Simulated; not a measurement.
A run. Input:

Input:
```yaml
crystal:
  lattice:
    - [3.5148134956, 0.0, 0.0]
    - [-1.7574067478, 3.0439177768, 0.0]
    - [0.0, 0.0, 5.8341105149]
  atoms:
    - { symbol: Ga, position: [0.0, 0.0, 0.4677434213] }
    - { symbol: Ga, position: [0.6666666667, 0.3333333333, 0.0379001083] }
    - { symbol: P, position: [0.0, 0.0, 0.8709174626] }
    - { symbol: N, position: [0.6666666667, 0.3333333333, 0.3734390078] }
kpoints:
  mp_grid: { grid: [13, 13, 7] }
hamiltonian:
  xc: r2scan
  pseudopotentials: { paw: { folder: ./paw }, kind: paw }
scf:
  occupations: { method: gaussian, width: 0.05 }
checkpoint: { read: metal.run }
output: { write_density: true, elf: true, volumetric_format: npy }
basis: { fft_grid_basis: typed }
```

Output (shortened):

```
Pseudopotential: Ga, paw, valence charge 13
Pseudopotential: P, paw, valence charge 5
Pseudopotential: N, paw, valence charge 5
Functional definition: r2SCAN
Crystal: 4 atoms, lattice volume = 62.418 Å³
Basis set: ecut = 500 eV, 1605 PW (Γ), exchange–correlation on 108×108×180 points (64 copies of the dense FFT grid, shifted against one another)
Bands: 26, of which v1, the nominal top of the filled ones, is band 18 counted from 1 (17 counted from 0)
Symmetry: 6 space group operations
Space group: P3m1 (ITA 156), of the structure as read, at distance tolerance 4.0e-5 Å
k-points: 126 of 1183 (time reversal used)
Stability of the state it starts from, as read at its close in the unpolarized treatment …
iter 1 solved again at ethr=2.17e-7 eV; its pass at ethr=3.10e-3 eV (dr2=7.81e-5 eV) is discarded
SCF iter   1: F=—  HF=-8725.675763 eV  |F-HF|=—  |Δ(HF+E_count)|=         —  Δρ=7.57e-7  dr2=2.64e-10  dr2_τ=8.01e-12  ethr=2.17e-7  ⟨swp⟩=4.2  Hψ=25648  notcnv=0
preconditioner: auto → Kerker (q_TF=auto, 2.489 Å⁻¹)
SCF iter   2: F=-8725.675763 eV  HF=-8725.675763 eV  |F-HF|=7.64e-11  |Δ(HF+E_count)|=   5.82e-8  Δρ=3.97e-7  dr2=5.47e-11  dr2_τ=7.46e-12  ethr=1.00e-12  ⟨swp⟩=7.6  Hψ=15705  notcnv=0
SCF 1 converged in 2 iterations: F = -8725.675763 eV  dr2 = 5.47e-11
SCF converged after 2 iterations
Free energy (F): -8725.675763 eV
Harris-Foulkes:  -8725.675763 eV  (|F-HF|=7.64e-11)
Internal energy: -8725.675397 eV  (E = F + TS)
E sigma→0 (E₀):  -8725.675580 eV
Entropy (-TS):   -0.000365 eV (-0.091 meV/atom)
Fermi energy:    9.009936 eV
--- Per-component energies (eV) ---
  E_band       = -96.098945
  E_kinetic    = 418.775407
  E_local      = -3242.839177  (includes V_loc(G=0)·N_el)
  E_nonlocal   = -111.922129
  E_hartree    = 1984.994526
  E_xc         = -241.354582
  E_vxc        = -262.859829  (∫ρ·V_xc dr)
  E_paw        = -4713.296254  (= ΣΔE_a)
  E_vpaw       = -880.800316  (= ΣTr[D̂ρ^β])
  E_aug_tail   = 0.000081  (compensation charges beyond the density's cutoff)
  E_vtau       = 13.557754  (kinetic-family band-sum trace: ∫τ·v_τ [+ j·A + Jᵃ·Aᵃ] dr)
  E_ewald      = -2818.606732
  E_core_change = -1.426538  (= ΣΔE_core)
  E_smearing   = -0.000365  (= −TS)
  E_closure    =  0.000000  (closes the sum)
  Σ components = -8725.675763   (vs F -8725.675763, Δ=0.00e0)
  [band-id]    e_kinetic+e_local+e_nonlocal+2·e_hartree+e_vxc+e_vpaw+e_augmentation_tail+e_vtau = -96.099157   (vs E_band -96.098945, Δ=-2.12e-4)
--- Band table (eV; the first three rows and the last of 126) ---
  k-point 0: bands = ["-8.2043", "-6.9781", "-6.9781", "-6.9569", "-6.8780", "-6.8780", "-6.3715", "-6.3715", "-6.2376", "-6.2014", "-6.2014", "-3.7559", "0.8913", "6.0978", "6.0978", "7.4285", "8.1086", "9.1120", "9.1120", "13.4065", "14.2237", "14.2237", …
  k-point 1: bands = ["-8.1972", "-6.9781", "-6.9781", "-6.9442", "-6.8781", "-6.8781", "-6.3714", "-6.3714", "-6.2177", "-6.2015", "-6.2015", "-3.9034", "1.1911", "6.1115", "6.1115", "6.6472", "8.7494", "9.0843", "9.0843", "13.4829", "14.2589", "14.2589", …
  k-point 2: bands = ["-8.1815", "-6.9781", "-6.9781", "-6.9156", "-6.8784", "-6.8784", "-6.3711", "-6.3711", "-6.2017", "-6.2017", "-6.1624", "-4.2163", "1.9653", "5.5098", "6.1430", "6.1430", "9.0212", "9.0212", "9.4795", "13.3013", "14.0680", "14.3611", …
  k-point 125: bands = ["-8.0001", "-7.0154", "-6.9467", "-6.9005", "-6.8507", "-6.5273", "-6.4596", "-6.3159", "-6.2365", "-6.2214", "-5.1852", "-1.5036", "1.3053", "1.6348", "3.4442", "4.4425", "5.6528", "6.6130", "11.7075", "12.5088", "12.8619", "14.3670", …
```

Cost: about 50 core-seconds (a rough figure) on shared cores.

The start of the workflow was typed in or built on a structure type; neither database checked (COD, Materials Project) lists it. Its standing as an ambient phase is unchecked. The r²SCAN relaxation kept the symmetry of its start; whether a distortion lowers the energy is not shown. Spin–orbit coupling is left out wherever it is not named.

Potentials: the earlier of the program's two PAW sets. The files were generated under PBE; for other functionals the program regenerates the frozen cores, and for LDA and PBEsol the local potential too.

The program is a plane-wave DFT code.
